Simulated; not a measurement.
SnO₂ in space group P4_2/nmc (No. 137; Sn on 2a, O on 4d) at seven volumes, plane-wave PAW r²SCAN, shape and atoms relaxed at each. One row is withheld.

```
V (Å³/atom)  P (GPa)  gap on the k-mesh (eV)
-----------  -------  ----------------------
10.373         18.86                    2.30
10.714         11.28                    2.07
11.056             ?                       ?
11.398          0.01                    1.70
11.740         -4.05                    1.56
12.082         -7.29                    1.44
12.424         -9.66                    1.33
```

Question: Fit the shown pressures and predict the withheld one.

Answer: P = (3/2)B₀(x^(7/2) − x^(5/2))[1 + (3/4)(B′ − 4)(x − 1)] with x = (V₀/V)^(2/3). Least squares on the six rows gives V₀ = 11.397 Å³/atom, B₀ = 149 GPa, B′ = 6.39. At V = 11.056, x = 1.0205 and P = 4.99 GPa. The run itself gave 5.05 GPa.

Question: Do the same for the gap.

Answer: A parabola in y = ln(V/V₀) gives E_g = 1.70 + (-5.3)y + (11)y² eV; at y = -0.0304 that is 1.87 eV. The run gave 1.87 eV.

The cell is a constructed one: a structure type filled with these elements; neither database checked (COD, Materials Project) lists it. It is not the phase usual at ambient conditions (space group No. 136). Symmetry was held in the r²SCAN relaxation. At this level the phase is mechanically unstable. Scalar-relativistic: spin–orbit coupling is off unless named, which matters more the heavier the elements.

Potentials: the later of the program's two PAW sets.
